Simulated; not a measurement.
**Al₃Pd: distorted cells**

The calculation used DFT PBEsol, scalar-relativistic, plane waves, PAW.

Cutoff 420 eV; k points 10×10×10 on the computed 4-atom cell (Γ-centred); Gaussian smearing, width 0.10 eV; no spin polarisation.

Reference cell:

```yaml
crystal:
  lattice:
    - [3.94691, 0.00000, 0.00000]
    - [0.00000, 3.94691, 0.00000]
    - [0.00000, 0.00000, 3.94691]
  atoms:
    - { symbol: Al, position: [0.00000, 0.50000, 0.50000] }
    - { symbol: Al, position: [0.50000, 0.00000, 0.50000] }
    - { symbol: Al, position: [0.50000, 0.50000, 0.00000] }
    - { symbol: Pd, position: [0.00000, 0.00000, 0.00000] }
```

Each variant moves atoms of this cell by the vectors given, if any (Å), and then applies a symmetric strain (tensor components, Cartesian axes). The reference cell isn't relaxed at this level. Energies are per atom at zero smearing, counted from the lowest variant. Pressure is positive in compression.

1. strain (xx yy zz yz xz xy, %) 3.12 3.12 3.12 0.00 0.00 0.00
2. strain (xx yy zz yz xz xy, %) 1.55 1.55 1.55 0.00 0.00 0.00
3. strain (xx yy zz yz xz xy, %) -1.67 -1.67 -1.67 0.00 0.00 0.00
4. strain (xx yy zz yz xz xy, %) 4.59 4.59 4.59 0.00 0.00 0.00
5. strain (xx yy zz yz xz xy, %) 1.19 1.19 1.19 0.00 0.00 0.00

(1) Order the variants by energy, lowest first.

(2) Order them by pressure, highest first.

## Answers

(1) 3 (0.0 meV/atom), 5 (9.0 meV/atom), 2 (15.6 meV/atom), 1 (55.4 meV/atom), 4 (108.0 meV/atom).

(2) 3 (4.09 GPa), 5 (-5.61 GPa), 2 (-6.58 GPa), 1 (-10.15 GPa), 4 (-12.72 GPa).

Timing: 5 timed runs behind this (PBEsol single point; inputs of 4 atoms) took 12 to 18 s of wall time each (median 14 s), on one thread (processor not recorded). Launch command: `dft run input.yaml --threads 1 --pin off --max-ram 1331MiB --backend cpu --events-out ev --progress --plain --runs-dir out`. The program was a development build.
